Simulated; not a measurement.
Consider the following.

NiO:
```xyz
4
Lattice="1.4615 0.8438 4.7249 -1.4615 0.8438 4.7249 0.0000 -1.6876 4.7249" Properties=species:S:1:pos:R:3 pbc="T T T"
Ni     0.0000     0.0000     0.0000
O      0.0000     0.0000    10.6311
Ni     0.0000     0.0000     7.0874
O      0.0000     0.0000     3.5437
```
The run is spin-polarised; directions of the spins, atom by atom: ↑ 0 ↓ 0.

This is the PBEsol-relaxed structure. Tensor components refer to the Cartesian frame of this cell.

Task: All from DFT-PBEsol with PAW potentials, unless another level is named. Predict the formation energy from the elements (no fitted shifts).

Result: -610 meV/atom.

Task: Predict the band gap.

Result: 0.72 eV (indirect).

Task: Predict the valence-band maximum.

Result: off the standard path, at k = (0.141, 0.328, 0.328) in fractions of the reciprocal vectors.

Space group R-3m (nearly rock salt). The cell lies within 0.08 Å of space group Fm-3m (rock salt), so the lower symmetry may be a remainder of the relaxation or due to the spin order. The PBEsol relaxation kept the symmetry of its start, as lowered by the spin order. The final state is antiferromagnetic, chosen from 5 collinear starts compared on coarse meshes (ties went to the first, and starts can fall back to one state), not a proven ground state. Textbook magnetic order: antiferromagnetic. No Hubbard U is applied. The references are the lowest solids computed at this level, not always the standard phases (solids in place of the gases).

Potentials: the later of the program's two PAW sets.
